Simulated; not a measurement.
# SrMg3: what symmetry allows forces and stress to be

```
Sr Mg
1.0
    -2.70741    2.73277    3.83865
     2.65402   -2.73277    3.80077
     2.70741    2.73277   -3.83865
Sr Mg
1 3
Direct
  0.00840 0.03100 0.02260
  0.48809 0.45730 0.96921
  0.73503 0.23899 0.50396
  0.26848 0.77272 0.50424
```

Level of theory: DFT PBEsol, scalar-relativistic, plane waves, PAW.

Cutoff 420 eV; k points 10×10×10 on the computed 4-atom cell (Γ-centred); Gaussian smearing, width 0.10 eV; no spin polarisation.

This distorted cell has space group Cm, with 2 operations.

Question: Without a calculation: in which directions can each atom feel a force?

Answer: A force must be left unchanged by every operation that keeps its atom in place, so it lies in the space that those operations leave fixed. Atoms that the group maps onto each other feel forces of one size.
```json
{"atom": "Sr1", "site symmetry": "m", "operations at the site": "2", "equivalent to atom": "1", "allowed force (Cartesian)": "in the plane normal to (0.00, 1.00, 0.00)"}
{"atom": "Mg2", "site symmetry": "m", "operations at the site": "2", "equivalent to atom": "2", "allowed force (Cartesian)": "in the plane normal to (0.00, 1.00, 0.00)"}
{"atom": "Mg3", "site symmetry": "m", "operations at the site": "2", "equivalent to atom": "3", "allowed force (Cartesian)": "in the plane normal to (0.00, 1.00, 0.00)"}
{"atom": "Mg4", "site symmetry": "m", "operations at the site": "2", "equivalent to atom": "4", "allowed force (Cartesian)": "in the plane normal to (0.00, 1.00, 0.00)"}
```

That leaves 8 independent force components of 12, tied by 2 conditions that the forces sum to zero, so 6 remain. A relaxation in this cell that keeps the symmetry moves the atoms in these directions alone.

Question: And the stress tensor?

Answer: It must be invariant under the point group, which leaves 4 independent components: yz, xy vanish.

Question: Do the computed values obey this?

Answer: Yes. Forces (eV/Å):
```
Sr1 -0.489  0.000 -0.296
Mg2  0.544  0.000  0.251
Mg3 -0.026  0.000  0.252
Mg4 -0.029  0.000 -0.207
```

Stress (GPa, compression positive, xx yy zz yz xz xy): -0.12 0.34 0.06 0.00 0.66 0.00. The program imposes the same operations on density, forces and stress, so this confirms the analysis and is no independent test of the calculation.

Run time: the PBEsol single point behind this (4 atoms in its input) took 29 s (wall time) on one thread (processor not recorded). The program was a development build.
